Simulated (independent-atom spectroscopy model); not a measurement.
## Data sheet for Sm₂InNi₂ from an independent-atom model

Density 8.328 g/cm³ (from a DFT-relaxed cell); formula mass 533 g/mol; mass fractions Sm 56.4 %, In 21.5 %, Ni 22.0 %.

**X-ray fluorescence.** Calculated with the Sherman equation for a thick sample under monochromatic light: primary fluorescence only, ideal detector. Only a fixed set of main lines is modelled (Kα, Kβ; from Sc Lℓ, Lη, Lα, Lβ1-4,6,15, Lγ1-3; from Gd Mα and Mβ, which are rough), and Siegbahn partners within 80 eV are merged at their weighted mean. Lines under 1 keV or 0.3 % are left out.

Conditions: 17.479 keV photons, incidence 30°, take-off 60° from the surface.

```
energy (keV)  assignment  relative intensity  depth (μm)
       3.286    In Lα1,2                 2.4         1.2
       3.487      In Lβ1                 1.1         1.4
       3.559    In Lβ3,4                0.62         1.5
       3.714   In Lβ2,15                0.35         1.6
       4.993       Sm Lℓ                 1.6         2.1
       5.589       Sm Lη                0.78         2.7
       5.633    Sm Lα1,2                51.0         2.7
       6.196      Sm Lβ4                 6.8         3.3
       6.206      Sm Lβ1                37.2         3.3
       6.317      Sm Lβ3                10.2         3.4
       6.370      Sm Lβ6                0.61         3.5
       6.587   Sm Lβ2,15                11.5         3.7
       7.183      Sm Lγ1                 5.4         2.8
       7.472    Ni Kα1,2               100.0         2.5
       7.482    Sm Lγ2,3                 3.1         2.5
       8.265    Ni Kβ1,3                15.1         2.8
```

The depth is the 1/e sampling depth of each line in this geometry.

**Photoelectron survey.** Simulated without chemical shifts from Dirac-Slater cross sections, dipole angular factors and TPP-2M paths; analyser transmission is flat. The TPP-2M gap parameter is set to 0, which shortens the paths if the solid is an insulator. Listed are full shells bound by more than 14 eV, with kinetic energy above 150 eV and area above 1 % of the strongest (a doublet is listed only if both partners pass the cuts on binding and kinetic energy, and then whole if its stronger partner passes 1 %); Auger lines and the 2s levels of N, O and F are left out, and shallow levels are bands in real solids.

Conditions: photon energy 1486.7 eV, 60° between source and analyser.

```
binding energy (eV)  assignment  relative intensity
               16.9    In 4d5/2                 4.3
               17.7    In 4d3/2                 3.0
               21.3       Sm 5p                 4.9
               37.4       Sm 5s                 1.7
               66.2    Ni 3p3/2                 9.1
               68.0    Ni 3p1/2                 4.7
               73.5       In 4p                 7.7
              110.8       Ni 3s                 5.6
              122.9       In 4s                 2.3
              129.0       Sm 4d                55.0
              247.4    Sm 4p3/2                20.6
              265.6    Sm 4p1/2                 9.5
              347.2       Sm 4s                 7.9
              443.9    In 3d5/2                32.1
              451.4    In 3d3/2                22.1
              665.3    In 3p3/2                19.0
              703.2    In 3p1/2                 9.0
              827.2       In 3s                 6.0
              852.7    Ni 2p3/2                48.9
              870.0    Ni 2p1/2                24.8
             1008.6       Ni 2s                15.3
             1083.4    Sm 3d5/2               100.0
             1110.9    Sm 3d3/2                65.8
```

**Electron mean free paths.** Calculated: TPP-2M for λ, Dirac partial waves of free atoms for elastic scattering, and the effective attenuation length L = λ(1 − 0.738 ω), ω being the single-scattering albedo. The TPP-2M gap parameter is set to 0, which shortens the paths if the solid is an insulator. Both formulas are extrapolated above 2 keV.

TPP-2M valence count per formula unit: 41; free-electron plasmon energy 23.1 eV.

| energy (eV) | inelastic λ (nm) | elastic (nm) | transport (nm) | albedo | attenuation length (nm) |
| --- | --- | --- | --- | --- | --- |
| 500 | 1.05 | 0.595 | 2.14 | 0.330 | 0.797 |
| 700 | 1.33 | 0.703 | 2.90 | 0.315 | 1.02 |
| 1000 | 1.73 | 0.842 | 4.22 | 0.291 | 1.36 |
| 1200 | 1.99 | 0.927 | 5.23 | 0.275 | 1.58 |
| 1400 | 2.23 | 1.01 | 6.27 | 0.263 | 1.80 |
| 1420 | 2.26 | 1.01 | 6.37 | 0.262 | 1.82 |
| 6980 | 8.17 | 2.53 | 56.3 | 0.127 | 7.40 |
| 10000 | 11.0 | 3.17 | 96.0 | 0.103 | 10.2 |
